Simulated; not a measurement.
# Calculated with an electronic-structure code: MnSe, single run

Run with:

```bash
dft run input.yaml --threads 1 --pin off --max-ram 2560MiB --backend cpu --events-out ev --progress --plain --runs-dir out
```

The input file (plane waves):

```yaml
crystal:
  lattice:
    - [1.982094, 3.433083, 0.0]
    - [-1.982094, 3.433083, 0.0]
    - [0.0, 0.0, 5.186159]
  atoms:
    - { symbol: Se, position: [0.3333, 0.3334, 0.25] }
    - { symbol: Se, position: [0.6666, 0.6667, 0.75] }
    - { symbol: Mn, position: [0.0, 0.0, 0.0] }
    - { symbol: Mn, position: [0.0, 0.0, 0.5] }
  symmetry: { detect: false }
kpoints:
  mp_grid: { grid: [5, 5, 4], shift: [0, 0, 0] }
magnetization:
  spin_polarized: false
scf:
  occupations: { method: cold, width: 0.0787 }
  lower_state_search: standard
hamiltonian:
  pseudopotentials: { kind: paw }
  xc: r2scan
basis:
  ecutwfc: 500
output:
  forces: true
  stress: true
  eigenvalues: true
```

Origin of the cell: a known structure type with other elements, at an estimated volume, so it need not be a known compound.

Output (shortened):

```
SCF iter   1: F=—  HF=-18762.709394 eV  Δρ=2.96e-2  dr2=3.19e-1  dr2_τ=9.97e-2
SCF iter   2: F=—  HF=-18762.973742 eV  S|Δr|=    0.00e0  Δρ=1.06e-2  dr2=2.57e-2  dr2_τ=1.81e-3  defer=95
SCF iter   3: F=—  HF=-18762.987674 eV  S|Δr|=    0.00e0  Δρ=8.82e-3  dr2=3.97e-2  dr2_τ=4.64e-4  defer=95
SCF iter   4: F=—  HF=-18762.983352 eV  S|Δr|=    0.00e0  Δρ=1.65e-3  dr2=9.42e-4  dr2_τ=2.99e-5  defer=95
SCF iter   5: F=—  HF=-18762.983587 eV  S|Δr|=    0.00e0  Δρ=1.35e-3  dr2=4.40e-4  dr2_τ=1.42e-5  defer=95
SCF iter   6: F=—  HF=-18762.983507 eV  S|Δr|=    0.00e0  Δρ=3.58e-4  dr2=5.13e-5  dr2_τ=1.46e-6  defer=95
SCF iter   7: F=—  HF=-18762.983508 eV  S|Δr|=    0.00e0  Δρ=8.13e-5  dr2=1.78e-6  dr2_τ=8.98e-8  defer=95
SCF iter   8: F=—  HF=-18762.983509 eV  S|Δr|=    0.00e0  Δρ=3.86e-5  dr2=9.51e-7  dr2_τ=2.02e-8  defer=95
SCF iter   9: F=-18762.983509 eV  HF=-18762.983509 eV  S|Δr|=    0.00e0  Δρ=1.13e-5  dr2=1.82e-8  dr2_τ=1.50e-9
SCF 1 converged in 9 iterations: F = -18762.983509 eV  dr2 = 1.82e-8
SCF converged after 9 iterations
Stability not checked: this state was not tested for a lower state beside it, because cold or Methfessel-Paxton smearing, or corrected tetrahedra, fill the levels in a way that the test cannot read (fill_not_monotonic; […]
Free energy (F): -18762.983509 eV
Harris-Foulkes:  -18762.983509 eV  (|F-HF|=2.15e-8)
Internal energy: -18762.977376 eV  (E = F + TS)
E sigma→0 (E₀):  -18762.981465 eV
Entropy (-TS):   -0.006133 eV (-1.533 meV/atom)
Fermi energy:    12.339142 eV
--- Per-component energies (eV) ---
  E_band       = -1254.690186
  E_kinetic    = 847.244435
  E_local      = -8423.503921  (includes V_loc(G=0)·N_el)
  E_nonlocal   = -697.521765
  E_hartree    = 3871.114325
  E_xc         = -412.783016
  E_vxc        = -529.043031  (∫ρ·V_xc dr)
  E_paw        = -6476.200499  (= ΣΔE_a)
  E_vpaw       = -225.644368  (= ΣTr[D̂ρ^β])
  E_aug_tail   = -0.000411  (compensation charges beyond the density's cutoff)
  E_vtau       = 31.554513  (kinetic-family band-sum trace: ∫τ·v_τ [+ j·A + Jᵃ·Aᵃ] dr)
  E_ewald      = -7467.230898
  E_core_change = -4.095627  (= ΣΔE_core)
  E_smearing   = -0.006133  (= −TS)
  Σ components = -18762.983509   (vs F -18762.983509, Δ=0.00e0)
--- Forces (eV/Å), atoms counted from 1 ---
  atom   1  Se     0.000678    -0.000803    -0.000002
  atom   2  Se     0.000679     0.000803     0.000002
  atom   3  Mn    -0.000678    -0.000000     0.000000
  atom   4  Mn    -0.000678    -0.000000     0.000000
  max |Σ_I F_I| component: 6.15e-7 eV/Å
--- Stress (GPa, compression-positive) ---
      -16.511013       0.000011       0.000000
        0.000004     -16.509237       0.000000
       -0.000000       0.000000     -17.188205
  P = ⅓ Tr σ = -16.7362 GPa (-167.362 kbar)
```

Caveats: no spin polarisation, so a magnetic state may lie lower; the k mesh is coarse if the cell is a metal.

Time: 23 s on 1 thread of Intel(R) Xeon(R) Platinum 8488C (Sapphire Rapids), with other jobs on the host, peak memory 0.58 GiB, from the program's own first density.
